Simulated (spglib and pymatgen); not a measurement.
BaHCl: tetragonal, a = 4.4215 Å, b = 4.4215 Å, c = 7.2685 Å, α = 90.00°, β = 90.00°, γ = 90.00°.

Problem. Compute d for (311) and (1 3 -1) and their interplanar angle.

Solution. d(311) = 1.373 Å, d(1 3 -1) = 1.373 Å, angle between normals 57.1°; both lie in the zone [-1 1 2].

Problem. Compute d for (010) and (3 -1 1) and their interplanar angle.

Solution. d(010) = 4.421 Å, d(3 -1 1) = 1.373 Å, angle between normals 108.1°; both lie in the zone [1 0 -3].

Problem. Compute d for (-2 3 0) and (3 -2 1) and their interplanar angle.

Solution. d(-2 3 0) = 1.226 Å, d(3 -2 1) = 1.209 Å, angle between normals 155.5°; both lie in the zone [3 2 -5].

Structure: Materials Project mp-23861, relaxed with DFT. By spglib and pymatgen, symprec 0.01 Å.
